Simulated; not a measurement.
**Is this La₂S stable against decomposition?**

Level of theory: DFT PBE, scalar-relativistic, plane waves, PAW. Settings: cutoff 420 eV, Γ-centred meshes spaced at most about 0.3 Å⁻¹, and about 0.25 Å⁻¹ or finer for metals (2π included), Gaussian smearing. No spin polarisation.

The zero of energy is the elements' standard structures at the same level; no fitted shifts are applied.

These are static total energies at zero pressure. In LaS Fm-3m an odd number of electrons in the primitive cell allows no gap without spin; a larger cell or a magnetic state could open one. The reference form of S is held partly by dispersion forces, which this level lacks.

The competitors are the elements and 5 reference phases of this chemical system (from databases or known types: La10S19, La2S3, La3S4, LaS, LaS2), relaxed at the same level; other known phases may be missing.

The candidate was reached from: LuAg2 type (I4/mmm).

```
La S
1.0
    -1.80532    1.80532    6.75380
     1.80532   -1.80532    6.75380
     1.80532    1.80532   -6.75380
La S
2 1
Cartesian
  0.0000 0.0000 8.4719
  0.0000 0.0000 5.0357
  0.0000 0.0000 0.0000
```

**Question.** Is it stable, and against what?

**Answer.** Not stable. Its formation energy is -1.075 eV/atom. The lowest competing mixture at this composition is this:

```tsv
phase	space group	source	share of atoms	ΔE_f (eV/atom)
La	-	element	0.3333	0.000
LaS	Fm-3m (No. 225)	Materials Project	0.6667	-2.173
```

The mixture lies at -1.449 eV/atom, and the candidate lies 0.37 eV/atom above it. The candidate matches no cell in the subsets of the Crystallography Open Database and the Materials Project at hand. The margin is far too high for a likely synthesis.
